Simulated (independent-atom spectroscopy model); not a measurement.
X-ray reflectivity of Fe / La₂O₃ / Cr / SrTiO₃

Calculated: specular X-ray reflectivity by Parratt recursion with Névot-Croce roughness and Henke factors; no beam divergence or background; θ is the grazing angle of incidence, not 2θ. Photon energy 8047.8 eV; layers from the top.

| layer | density (g/cm³) | thickness (nm) | roughness of its top (nm) |
| --- | --- | --- | --- |
| Fe | 7.74 | 21.6 | 0.25 |
| La₂O₃ | 5.58 | 5.44 | 0.79 |
| Cr | 7.06 | 4.63 | 0.35 |
| SrTiO₃ | 5.12 | substrate | 0.88 |

```tsv
θ (°)	log₁₀ R
0.08	-0.02
0.11	-0.03
0.14	-0.04
0.17	-0.06
0.2	-0.07
0.23	-0.08
0.26	-0.10
0.29	-0.13
0.32	-0.17
0.35	-0.24
0.38	-0.40
0.41	-0.69
0.44	-1.14
0.47	-1.10
0.5	-1.11
0.53	-1.54
0.56	-2.05
0.59	-1.65
0.62	-1.59
0.65	-1.88
0.68	-2.33
0.71	-2.25
0.74	-2.15
0.77	-2.28
0.8	-2.46
0.83	-2.46
0.86	-2.47
0.89	-2.62
0.92	-2.85
0.95	-2.85
0.98	-2.74
1.01	-2.73
1.04	-2.84
1.07	-3.04
1.1	-3.22
1.13	-3.23
1.16	-3.10
1.19	-3.01
1.22	-3.08
1.25	-3.34
1.28	-3.67
1.31	-3.51
1.34	-3.28
1.37	-3.26
1.4	-3.46
1.43	-3.78
1.46	-3.78
1.49	-3.58
1.52	-3.54
1.55	-3.69
1.58	-3.90
1.61	-3.90
1.64	-3.78
1.67	-3.78
1.7	-3.92
1.73	-4.10
1.76	-4.10
1.79	-3.97
1.82	-3.93
1.85	-4.03
```

The reflectivity stays below one half from 0.38° on. Away from its ends the grid shows 9 minima deeper than 0.02 in log₁₀ R, and log₁₀ R is -4.0 at 1.85°.
